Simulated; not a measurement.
Si$_{6}$BAs:
```cif
data_As2B2Si12
_chemical_formula_sum 'B2 Si12 As2'
_space_group_name_H-M_alt 'I-42m'
_space_group_IT_number 121
_space_group_name_Hall 'I -4 2'
_cell_length_a 5.26354
_cell_length_b 5.26354
_cell_length_c 10.50726
_cell_angle_alpha 90.000
_cell_angle_beta 90.000
_cell_angle_gamma 90.000
loop_
_atom_site_label
_atom_site_type_symbol
_atom_site_symmetry_multiplicity
_atom_site_Wyckoff_symbol
_atom_site_fract_x
_atom_site_fract_y
_atom_site_fract_z
_atom_site_occupancy
B1 B 2 a 0.00000 0.00000 0.00000 1
Si1 Si 8 i 0.21813 0.21813 0.11781 1
Si2 Si 4 d 0.00000 0.50000 0.25000 1
As1 As 2 b 0.00000 0.00000 0.50000 1
```
(The calculation used a cell of 8 atoms; values per cell refer to that cell.)

Relaxed at zero pressure with DFT-r²SCAN with PAW potentials.

The volume is raised by 6 % and shape and atoms relax at that volume. What pressure results, and how do the axes share the change?

-5.3 GPa; a 2.0 %, b 2.0 %, c 1.9 %; the energy rises by 19 meV/atom.

The gap sampled on the k-mesh is 0.09 eV before. And after?

0.18 eV.

Give the new structure.


Space group I-42m (No. 121); a = 5.369 Å, b = 5.369 Å, c = 10.706 Å, α = 90.00°, β = 90.00°, γ = 90.00°

```csv
atom,site,symmetry,x,y,z
B,2a,-42m,0.0000,0.0000,0.0000
Si,8i,..m,0.2183,0.2183,0.1183
Si,4d,-4..,0.0000,0.5000,0.2500
As,2b,-42m,0.0000,0.0000,0.5000
```

The phase is kept; no other phase was compared at this pressure.

The start of the workflow was typed in or built on a structure type; neither database checked (COD, Materials Project) lists it. Its standing as an ambient phase is unchecked. The cell was relaxed with r²SCAN under the symmetry of its start; its stability against distortions is not shown here. Spin–orbit coupling is left out wherever it is not named.

Potentials: the earlier of the program's two PAW sets. The files were generated under PBE; for other functionals the program regenerates the frozen cores, and for LDA and PBEsol the local potential too.
